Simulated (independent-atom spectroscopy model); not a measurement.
# Ion backscattering of Mg₆MnCdO₈

Material: Mg₆MnCdO₈, density 4.341 g/cm³ (from a DFT-relaxed cell). Calculated for a thin film: kinematic factor at the mean atomic weight, Rutherford cross section in the laboratory frame with L'Ecuyer screening, area = atoms × cross section. Energy loss, isotope splitting and nuclear resonances are left out, resolution is ideal, and atoms about as light as the ion give no peak.

Conditions: 2 MeV ⁴He ions, scattering angle 165°.

```tsv
energy (keV)	assignment	relative intensity	kinematic factor	cross section (b/sr)
732	O	19.8	0.3659	0.0757
1040	Mg	35.9	0.5202	0.183
1501	Mn	27.1	0.7505	0.827
1739	Cd	100.0	0.8693	3.06
```
